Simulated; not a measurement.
An input:

Input:
```yaml
crystal:
  lattice:
    - [3.7574022618, 3.1323223729, 0.0]
    - [-3.7574022618, 3.1323223729, 0.0]
    - [-3.0596247368, 0.0, 5.5518093546]
  atoms:
    - { symbol: Ge, position: [0.8067863433, 0.4354343418, 0.0788572506] }
    - { symbol: Ge, position: [0.4354343418, 0.8067863433, 0.9211427494] }
    - { symbol: As, position: [0.1918916792, 0.5624224088, 0.4149998335] }
    - { symbol: As, position: [0.5624224088, 0.1918916792, 0.5850001665] }
    - { symbol: Au, position: [0.5004823662, 0.0030028607, 0.2468955359] }
    - { symbol: Au, position: [0.0030028607, 0.5004823662, 0.7531044641] }
kpoints:
  mp_grid: { grid: [6, 6, 5] }
  band_path:
    path:
      - [[0.0, 0.0, 0.0], [0.4765063717, 0.4765063717, 0.0]]  # Γ-C
      - [[-0.4765063717, 0.5234936283, 0.0], [-0.5, 0.5, 0.0], [0.0, 0.0, 0.0], [-0.5, 0.5, 0.5], [-0.3469035993, 0.6530964007, 0.5]]  # C_2-Y_2-Γ-M_2-D
      - [[0.3469035993, 0.3469035993, 0.5], [0.0, 0.0, 0.5], [0.0, 0.0, 0.0]]  # D_2-A-Γ
      - [[0.0, 0.5, 0.5], [0.0, 0.0, 0.0], [0.0, 0.5, 0.0]]  # L_2-Γ-V_2
      - [VBM, CBM]
    npoints: 12
hamiltonian:
  xc: r2scan
  pseudopotentials: { kind: paw }
scf:
  n_extra_bands: 12
  convergence: { dr2_threshold: 0.0000000001 }
  occupations: { method: fixed }
checkpoint: { write: static.run }
output:
  forces: true
  stress: true
  eigenvalues: true
  cutoff_correction: 700 eV
  dos:
    e_range: [-15.0, 12.0]
    de: 0.05
    nscf_kmesh: { grid: [9, 9, 8] }
    projected: { site_lists: { cell: [As, Au, Ge] } }
```

Problem. How many symmetry operations and irreducible k-points will the run report?

Solution. 2 operations, 55 of 180 k-points.

Problem. With a cutoff of 500 eV, how many plane waves at Γ?

Solution. 3315.

It took about 13 core-minutes (a rough figure) on shared server cores.

Space group C2. The first step of the workflow began from a Materials Project structure, measured or hypothetical; the Crystallography Open Database copy checked does not list it. With Ge and As taken as one species the cell has the higher symmetry C2/c, so it may be an ordered model of a mixed-site phase. Whether it is the stable phase at ambient conditions was not checked. The cell was relaxed with r²SCAN under the symmetry of its start; its stability against distortions is not shown here. Spin–orbit coupling is left out wherever it is not named.

Potentials: the later of the program's two PAW sets.

The program is a plane-wave DFT code.
